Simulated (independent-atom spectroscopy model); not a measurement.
X-ray reflectivity of SrTiO₃ / Pd / SiC

Simulated: specular X-ray reflectivity by Parratt recursion with Névot-Croce roughness and Henke factors; no beam divergence or background; θ is the grazing angle of incidence, not 2θ. Photon energy 10000 eV; layers from the top.

```
 layer  density (g/cm³)  thickness (nm)  roughness of its top (nm)
SrTiO₃             4.44            39.5                        0.3
    Pd            10.84              20                       0.99
   SiC             3.21       substrate                       0.34
```

```tsv
θ (°)	log₁₀ R
0.06	-0.01
0.07	-0.01
0.08	-0.01
0.09	-0.01
0.1	-0.01
0.11	-0.01
0.12	-0.02
0.13	-0.02
0.14	-0.02
0.15	-0.02
0.16	-0.03
0.17	-0.03
0.18	-0.03
0.19	-0.04
0.2	-0.04
0.21	-0.05
0.22	-0.07
0.23	-0.11
0.24	-0.27
0.25	-1.22
0.26	-0.24
0.27	-0.28
0.28	-0.63
0.29	-0.57
0.3	-0.29
0.31	-0.25
0.32	-0.33
0.33	-0.52
0.34	-0.54
0.35	-0.42
0.36	-0.42
0.37	-0.60
0.38	-1.12
0.39	-2.35
0.4	-3.01
0.41	-2.01
0.42	-1.29
0.43	-1.04
0.44	-1.06
0.45	-1.33
0.46	-1.85
0.47	-1.99
0.48	-1.77
0.49	-1.86
0.5	-2.26
0.51	-2.31
0.52	-1.93
0.53	-1.83
0.54	-2.01
0.55	-2.42
```

The reflectivity stays below one half from 0.32° on. Away from its ends the grid shows 6 minima deeper than 0.02 in log₁₀ R, and log₁₀ R is -2.4 at 0.55°.
